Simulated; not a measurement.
Question: LiAg (CsCl type, Pm-3m) is relaxed with PBE in a plane-wave PAW code. What lattice parameters of the conventional cell result?

Answer: a = 3.177 Å.

The workflow started from an entry of the Crystallography Open Database (COD). Its standing as an ambient phase is unchecked. Symmetry was held in the PBE relaxation; its stability against distortions is not shown here. The run is not spin-polarised.

Potentials: the later of the program's two PAW sets.
